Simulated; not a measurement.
TeW (CsCl type) was relaxed and computed twice (plane waves, PAW), once with PBE and once with PBEsol.

```json
[
 {"": "cell", "run 1": "a = b = c = 3.3390 Å, α = β = γ = 90.00°", "run 2": "a = 3.3005 Å, b = 3.3005 Å, c = 3.3005 Å, α = 90.00°, β = 90.00°, γ = 90.00°"},
 {"": "ΔH_f (eV/atom)", "run 1": "0.79", "run 2": "0.68"},
 {"": "B₀ by P(V) fit (GPa)", "run 1": "174", "run 2": "192"}
]
```

Problem. Which run used which functional?

Solution. Run 1 is PBE, run 2 is PBEsol.

Constructed cells (a structure type filled with these elements, in neither database checked): TeW, CsCl type. All cells were relaxed under the symmetry of their starts (and spin orders); stability against distortions was not tested throughout. Named crystals with no word on spin ran without spin polarisation. Spin–orbit coupling is left out wherever it is not named.

Potentials: the earlier of the program's two PAW sets. The files were generated under PBE; for other functionals the program regenerates the frozen cores, and for LDA and PBEsol the local potential too.

The program is a plane-wave DFT code.

Formation energies count from the lowest solids of the elements computed at the same level, not from gases.
